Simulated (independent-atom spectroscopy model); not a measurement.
Ion backscattering of YInAu

Material: YInAu, density 9.979 g/cm³ (from a cell in the Crystallography Open Database). Simulated ion backscattering from a thin film (Rutherford cross sections with L'Ecuyer screening, mean atomic weights, no energy loss or resonances); ideal resolution, and atoms about as light as the ion give no peak.

Conditions: 0.3 MeV ¹H ions, scattering angle 150°.

```csv
energy (keV),assignment,relative intensity,kinematic factor,cross section (b/sr)
287.6,Y,25.2,0.9586,24.6
290.3,In,39.5,0.9678,38.5
294.3,Au,100.0,0.9811,97.5
```
